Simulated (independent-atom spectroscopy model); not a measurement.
## X-ray reflectivity of La₂O₃ / MgO

Simulated: specular X-ray reflectivity by Parratt recursion with Névot-Croce roughness and Henke factors; no beam divergence or background; θ is the grazing angle of incidence, not 2θ. Photon energy 8047.8 eV; layers from the top.

```tsv
layer	density (g/cm³)	thickness (nm)	roughness of its top (nm)
La₂O₃	6.11	17.8	0.9
MgO	3.58	substrate	0.55
```

| θ (°) | log₁₀ R |
| --- | --- |
| 0.1 | -0.04 |
| 0.15 | -0.07 |
| 0.2 | -0.10 |
| 0.25 | -0.15 |
| 0.3 | -0.29 |
| 0.35 | -0.63 |
| 0.4 | -1.34 |
| 0.45 | -1.59 |
| 0.5 | -1.65 |
| 0.55 | -2.05 |
| 0.6 | -2.61 |
| 0.65 | -2.54 |
| 0.7 | -2.49 |
| 0.75 | -2.76 |
| 0.8 | -3.34 |
| 0.85 | -3.49 |
| 0.9 | -3.24 |
| 0.95 | -3.30 |
| 1 | -3.71 |
| 1.05 | -4.47 |
| 1.1 | -4.14 |
| 1.15 | -3.91 |
| 1.2 | -4.06 |
| 1.25 | -4.63 |
| 1.3 | -5.59 |
| 1.35 | -4.75 |
| 1.4 | -4.58 |
| 1.45 | -4.80 |
| 1.5 | -5.55 |
| 1.55 | -6.37 |
| 1.6 | -5.35 |
| 1.65 | -5.23 |
| 1.7 | -5.50 |
| 1.75 | -6.33 |
| 1.8 | -6.54 |
| 1.85 | -5.92 |
| 1.9 | -5.87 |
| 1.95 | -6.16 |
| 2 | -6.78 |
| 2.05 | -6.79 |
| 2.1 | -6.47 |
| 2.15 | -6.48 |
| 2.2 | -6.75 |
| 2.25 | -7.14 |
| 2.3 | -7.14 |
| 2.35 | -7.02 |
| 2.4 | -7.07 |
| 2.45 | -7.30 |
| 2.5 | -7.53 |
| 2.55 | -7.57 |

The reflectivity stays below one half from 0.35° on. Away from its ends the grid shows 8 minima deeper than 0.02 in log₁₀ R, and log₁₀ R is -7.6 at 2.55°.
